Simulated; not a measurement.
Starting cell, MgTl (CsCl type):

```
CELL_PARAMETERS angstrom
      7.38520     0.00000     0.00000
      3.69260     3.69260     0.00000
      3.69260     0.00000     3.69260
ATOMIC_POSITIONS crystal
  Mg 0.00000 0.00000 0.00000
  Mg 0.50000 0.00000 0.00000
  Tl 0.75000 0.50000 0.50000
  Tl 0.25000 0.50000 0.50000
```

A phonon eigenvector at R = (0.5, 0.5, 0.5) is frozen into this cell: atom i moves by Q times the vector below, so Q is the largest atomic displacement, in Å. The cell is held. It is one choice among 3 degenerate patterns. (q is in reciprocal vectors of the primitive cell; the cell shown is doubled to hold the pattern.)

```
atom      x      y       z
----  -----  -----  ------
Mg1   0.000  0.000   1.000
Mg2   0.000  0.000  -1.000
```

Atoms not listed stay in place.

Level of theory: PBE (plane waves to 420 eV, PAW, scalar-relativistic). k mesh 13×13×13 (Γ-centred), Fermi-Dirac smearing 0.05 eV. With partly filled bands, energies and forces of such displacements shift with the k mesh and the smearing. MgTl was relaxed with its symmetry unable to fall. Spin-orbit coupling is left out, though Tl is heavy.

At one point of the scan the forces (eV/Å) are:

```csv
atom,Fx,Fy,Fz
Mg1,0.000,0.000,0.076
Mg2,0.000,0.000,-0.076
Tl3,0.000,0.000,0.000
Tl4,0.000,0.000,0.000
```

Which point is it?
(A) Q = -0.083 Å
(B) Q = -0.017 Å
(C) Q = -0.050 Å

C, Q = -0.050 Å

(For displaced atoms, the force is minus the slope of the energy, and its curvature is a force constant, which sets phonon frequencies.)
